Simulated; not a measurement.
The relaxed structure here is a generated cell of Cd: the first start was made by placing the elements on the sites of a structure type, and the end was not matched to a known phase here, so it may be hypothetical. Known forms of Cd include space group No. 194.

The end point of a relaxation of Cd. The numbers are results of PBE (plane waves to 420 eV, PAW, scalar-relativistic), not measurements.

```
CELL_PARAMETERS angstrom
      2.99753     0.00000     0.00000
      0.00000     2.99753     0.00000
      0.00000     0.00000     2.99753
ATOMIC_POSITIONS crystal
  Cd 0.00000 0.00000 0.00000
```

Question: Find the space group and the Wyckoff positions (tolerance 0.01 Å).

Answer: Space group Pm-3m (No. 221); a = b = c = 2.9975 Å, α = β = γ = 90.00°

```
atom  site  symmetry       x       y       z
----  ----  --------  ------  ------  ------
Cd      1a      m-3m  0.0000  0.0000  0.0000
```

This is the simple cubic type.

Question: Give the shortest distances between elements (the closest pairs, up to four, under 3.6 Å).

Answer: Cd–Cd 3.00 Å.

```json
{
 "volume_per_atom": "26.93 Å³",
 "band_gap": "zero (metallic)",
 "Density of states at the Fermi level": "about 0.35 states/eV/atom (0.05 eV Fermi–Dirac broadening, 15×15×15 k-mesh)"
}
```

No spin polarisation in the result.

The run could not lose the symmetry of its start, so the end can be a saddle point.
